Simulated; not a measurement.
Phonons of a relaxed structure of Nb by density-functional perturbation theory (low response-accuracy setting, no LO–TO term) at Γ and zone-boundary points with q components 0 or ½ of the primitive reciprocal vectors. Level of theory: r2SCAN (plane waves to 500 eV, PAW, scalar-relativistic). Γ-centred k-mesh 20×20×20, Fermi–Dirac smearing 0.05 eV. The values are rounded to 5 cm⁻¹; in metals and narrow-gap cells they move by 10 % and more with mesh and smearing.

```yaml
crystal:
  lattice:
    - [-1.65133, 1.65133, 1.65133]
    - [1.65133, -1.65133, 1.65133]
    - [1.65133, 1.65133, -1.65133]
  atoms:
    - { symbol: Nb, position: [0.00000, 0.00000, 0.00000] }
```

Space group Im-3m (No. 229), bcc (W type).

Question: Are there soft modes? Where, and how strong?

Answer: No instability shows at these points (nothing beyond 15i cm⁻¹, the threshold used here). Other wavevectors were not sampled, so this does not prove stability.

Question: Give the phonon wavenumbers.

Answer: 
```json
[
 {"q": "Γ", "wavenumbers (cm⁻¹; i marks imaginary)": "0 (×3)"},
 {"q": "N (½, 0, 0)", "wavenumbers (cm⁻¹; i marks imaginary)": "135, 170 (×2)"},
 {"q": "H (½, ½, ½)", "wavenumbers (cm⁻¹; i marks imaginary)": "215 (×3)"}
]
```

No spin polarisation in the result.
